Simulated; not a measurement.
CoSn:
Space group P6/mmm (No. 191); a = b = 5.295 Å, c = 4.233 Å, α = β = 90.00°, γ = 120.00°

| atom | site | symmetry | x | y | z |
|---|---|---|---|---|---|
| Co | 3f | mmm | 0.0000 | 0.5000 | 0.0000 |
| Sn | 2d | -6m2 | 0.3333 | 0.6667 | 0.5000 |
| Sn | 1a | 6/mmm | 0.0000 | 0.0000 | 0.0000 |

Relaxed with PBE.

**Question.** Decompose the optical modes at the zone centre into irreducible representations, and say which are infrared and Raman allowed.

**Answer.** Point group 6/mmm: Γ_opt = 2A2u + B1g + B1u + B2u + 3E1u + E2g + E2u. Infrared: A2u, E1u. Raman: E2g.

**Question.** Assign frequencies (DFPT, PBE (plane waves, PAW)).

**Answer.** B1u 84, E1u 102, A2u 104, E2u 160, E2g 162, E1u 177, B1g 177, E1u 232, B2u 253, A2u 257 cm⁻¹.

Subscripts of B labels follow the axes of the standard setting.

The cell was relaxed with PBE under the symmetry of its start; of distortions, only those at the zone centre were tested. The run is not spin-polarised. As this level gives no gap, phonon frequencies hold no LO–TO term and depend on the k-mesh and smearing (Fermi–Dirac, 0.1 eV here). Axis ratios of metals converge slowly with the k-mesh, so a and c are less sure than the volume. Scalar-relativistic: spin–orbit coupling is off unless named, which matters more the heavier the elements.

Potentials: the later of the program's two PAW sets.
